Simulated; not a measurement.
Rb$_{2}$CdI$_{4}$ in space group P2_1/m (No. 11; Pearson symbol mP14) at seven volumes, LDA in a plane-wave PAW code, shape and atoms relaxed at each. One row is withheld.

```csv
V (Å³/atom),P (GPa),gap on the k-mesh (eV)
37.253,?,?
38.481,0.93,2.49
39.709,0.43,2.54
40.937,0.00,2.57
42.166,-0.34,2.61
43.394,-0.60,2.65
44.622,-0.80,2.68
```

**Question.** Fit the shown pressures and predict the withheld one.

**Answer.** P = (3/2)B₀(x^(7/2) − x^(5/2))[1 + (3/4)(B′ − 4)(x − 1)] with x = (V₀/V)^(2/3). Least squares on the six rows gives V₀ = 40.939 Å³/atom, B₀ = 12.4 GPa, B′ = 6.48. At V = 37.253, x = 1.0649 and P = 1.58 GPa. The run itself gave 1.54 GPa.

**Question.** Do the same for the gap.

**Answer.** A parabola in y = ln(V/V₀) gives E_g = 2.57 + (1.3)y + (-1)y² eV; at y = -0.0944 that is 2.45 eV. The run gave 2.46 eV.

The first step of the workflow began from a Materials Project structure, measured or hypothetical; the Crystallography Open Database copy checked does not list it. Whether it is the stable phase at ambient conditions was not checked. Symmetry was held in the LDA relaxation; its stability against distortions is not shown here. Spin–orbit coupling is left out wherever it is not named.

Potentials: the later of the program's two PAW sets.
